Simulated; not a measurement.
According to DFT-LDA with PAW potentials, GaSe in the hexagonal phase (P6_3mc; Pearson symbol hP16) relaxes to a = 3.713 Å, c = 31.382 Å. Ga on 2b has 3 nearest neighbours from 2.44 Å (trigonal pyramidal); Ga on 2a has 3 nearest neighbours from 2.44 Å (trigonal pyramidal); Ga on 2b has 3 nearest neighbours from 2.44 Å (trigonal pyramidal); Ga on 2a has 3 nearest neighbours from 2.44 Å (trigonal pyramidal). Against the elements it lies at -0.55 eV/atom, with no fitted shifts.

The Kohn–Sham gap is 0.82 eV (direct). The valence maximum lies at Γ and the conduction minimum at Γ. The screened hybrid HSE06 puts the gap at 1.82 eV. Gap from LDA with spin–orbit coupling: 0.79 eV. The electron mass is 0.085, 0.11, 0.11 mₑ (principal values). The hole mass is 0.073, 1.4, 1.4 mₑ (principal values).

The first step of the workflow began from a Materials Project structure, measured or hypothetical; the Crystallography Open Database files this formula in space group No. 186, but the cells were not matched. It is not the phase usual at ambient conditions (space group No. 194). The cell was relaxed with LDA under the symmetry of its start; its stability against distortions is not shown here. A crystal of weakly bound layers computed without a dispersion correction: the cell and the soft elastic constants depend strongly on that. The references are the lowest solids computed at this level, not always the standard phases. Spin–orbit coupling is left out wherever it is not named.

Potentials: the later of the program's two PAW sets.
